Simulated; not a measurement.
HfO2:
```xyz
36
Lattice="4.8310 0.0000 0.0000 0.0000 5.8137 0.0000 0.0000 0.0000 15.9946" Properties=species:S:1:pos:R:3 pbc="T T T"
Hf     0.0110     2.0275     1.3463
Hf     4.8200     3.7862    14.6484
Hf     2.4045     0.8793     9.3436
Hf     2.4265     4.9344     6.6510
Hf     2.4265     0.8793    14.6484
Hf     2.4045     4.9344     1.3463
Hf     4.8200     2.0275     6.6510
Hf     0.0110     3.7862     9.3436
Hf     0.0000     0.1380     3.9987
Hf     0.0000     5.6757    11.9960
Hf     2.4155     2.7689    11.9960
Hf     2.4155     3.0449     3.9987
O      0.9927     3.6582     0.4812
O      3.8383     2.1555    15.5134
O      1.4228     5.0624     8.4785
O      3.4082     0.7513     7.5161
O      3.4082     5.0624    15.5134
O      1.4228     0.7513     0.4812
O      3.8383     3.6582     7.5161
O      0.9927     2.1555     8.4785
O      1.3465     1.1032    11.1285
O      3.4846     4.7105     4.8662
O      1.0691     1.8036     3.1312
O      3.7620     4.0101    12.8635
O      3.7620     1.8036     4.8662
O      1.0691     4.0101    11.1285
O      3.4846     1.1032    12.8635
O      1.3465     4.7105     3.1312
O      1.0302     0.4287     5.7928
O      3.8008     5.3851    10.2019
O      1.3853     2.4782    13.7901
O      3.4458     3.3355     2.2046
O      3.4458     2.4782    10.2019
O      1.3853     3.3355     5.7928
O      3.8008     0.4287     2.2046
O      1.0302     5.3851    13.7901
```

Relaxed with r²SCAN. Special points in fractions of this cell's reciprocal vectors: Γ (0.000, 0.000, 0.000); X (0.500, 0.000, 0.000); S (0.500, 0.500, 0.000); Y (0.000, 0.500, 0.000); Z (0.000, 0.000, 0.500); U (0.500, 0.000, 0.500); R (0.500, 0.500, 0.500); T (0.000, 0.500, 0.500).

List the band energies nearest the valence-band maximum at these points for r²SCAN (plane waves, PAW).

In eV from the valence-band maximum; about four levels below and three above (degenerate sets whole), none deeper than 8.9 eV; points with the same levels are listed once.

```tsv
k	below	above
Γ	-0.26 -0.22 -0.08 0.00	4.91 4.96 4.97
X	-0.40 -0.40 -0.33 -0.33	5.46 5.46 5.76 5.76
S	-0.49 -0.49 -0.46 -0.46	5.21 5.21 5.29 5.29
Y	-0.48 -0.48 -0.33 -0.33	5.25 5.25 5.42 5.42
Z	-0.33 -0.33 -0.33 -0.33 -0.03 -0.03	4.80 4.80 4.97 4.97
U	-0.36 -0.36 -0.36 -0.36	5.57 5.57 5.57 5.57
R	-0.47 -0.47 -0.47 -0.47	5.25 5.25 5.25 5.25
T	-0.42 -0.42 -0.42 -0.42	5.39 5.39 5.39 5.39
```

Space group Pbcn. The first step of the workflow began from a Materials Project structure, measured or hypothetical; the Crystallography Open Database copy checked does not list it. It is not the phase usual at ambient conditions (monoclinic, space group No. 14). The cell was relaxed with r²SCAN under the symmetry of its start; whether a distortion lowers the energy is not shown. The run is not spin-polarised. Scalar-relativistic: spin–orbit coupling is off unless named, which matters more the heavier the elements.

Potentials: the later of the program's two PAW sets.
